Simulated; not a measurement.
Cs:
```
Cs
1.0
    0.00000     3.64701     3.64701
    3.64701     0.00000     3.64701
    3.64701     3.64701     0.00000
Cs
1
Direct
  0.00000   0.00000   0.00000
```

A property workflow with plane-wave PAW LDA, all on one shared machine, so costs are rough. They are CPU times relative to one bare SCF run on the 10×10×10 mesh, and much of their spread comes from the meshes listed.

```tsv
step	k-mesh, cutoff	relative cost
first relaxation (coarse mesh)	7×7×7, 420 eV	4
final relaxation	10×10×10, 420 eV	5
SCF, bands and DOS	10×10×10, 420 eV	5
elastic tensor (finite strains)	20×20×20, 420 eV	80
phonon dispersion (DFPT)	12×12×12 (q 3×3×3), 420 eV	80
six volumes for the equation of state	10×10×10, 420 eV	6
```

The first relaxation (coarser mesh, looser tolerances, same smearing) ended -0.54 % from the final volume.

Space group Fm-3m (fcc (Cu type)). The first step of the workflow began from a Materials Project structure, measured or hypothetical; the Crystallography Open Database files this formula in space group No. 225, but the cells were not matched. It is not the phase usual at ambient conditions (space group No. 229). Symmetry was held in the LDA relaxation; its stability against distortions is not shown here. As this level gives no gap, shear constants depend on the k-mesh and smearing (Fermi–Dirac, 0.1 eV here). Scalar-relativistic: spin–orbit coupling is off unless named, which matters more the heavier the elements.

Potentials: the earlier of the program's two PAW sets. The files were generated under PBE; for other functionals the program regenerates the frozen cores, and for LDA and PBEsol the local potential too.
